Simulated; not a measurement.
## Is this MgNi3Se4 stable against decomposition?

Computed with DFT PBE, scalar-relativistic, plane waves, PAW. All cells share a 420 eV cutoff and Γ-centred k meshes spaced at most about 0.3 Å⁻¹ (about 0.25 or finer for metals, 2π included). No spin polarisation.

Energies over the elements count from the elements' standard structures at the same level, with no fitted energy shifts.

Temperature and zero-point effects are left out. No Hubbard U is applied to the 3d shell of Ni. The reference form of Se is held partly by dispersion forces, which this level lacks.

The competitors are the elements and 8 reference phases of this chemical system (from databases or known types, among them MgSe, MgSe2, Ni3Se2, Ni3Se4, NiSe, NiSe2), relaxed at the same level; some compounds that the Crystallography Open Database lists aren't among them, so the margin is a lower bound.

The candidate was reached from: Mg and Ni ordered on rock salt sites.

```cif
data_structure
_symmetry_space_group_name_H-M 'P 1'
_symmetry_Int_Tables_number 1
_cell_length_a 3.6205
_cell_length_b 3.6205
_cell_length_c 10.2504
_cell_angle_alpha 90.000
_cell_angle_beta 90.000
_cell_angle_gamma 90.000
_cell_volume 134.36
loop_
_atom_site_label
_atom_site_type_symbol
_atom_site_fract_x
_atom_site_fract_y
_atom_site_fract_z
_atom_site_occupancy
Mg1 Mg 0.00000 0.00000 0.00000 1
Ni1 Ni 0.50000 0.50000 0.25171 1
Ni2 Ni 0.50000 0.50000 0.74829 1
Ni3 Ni 0.00000 0.00000 0.50000 1
Se1 Se 0.00000 0.00000 0.27082 1
Se2 Se 0.50000 0.50000 0.50000 1
Se3 Se 0.00000 0.00000 0.72918 1
Se4 Se 0.50000 0.50000 0.00000 1
```

Task: Where does it stand against these competitors?

Result: Not stable. Its formation energy is -0.347 eV/atom. The lowest competing mixture at this composition is this:

```csv
phase,space group,source,share of atoms,ΔE_f (eV/atom)
MgSe,P6_3mc (No. 186),Materials Project,0.2500,-1.261
Ni3Se2,R32 (No. 155),COD,0.3125,-0.263
Ni3Se4,Fd-3m (No. 227),Materials Project,0.4375,-0.307
```

The mixture lies at -0.532 eV/atom, and the candidate lies at least 185 meV/atom above it. The candidate matches no cell in the subsets of the Crystallography Open Database and the Materials Project at hand. Whether it is a true minimum wasn't tested by phonons.
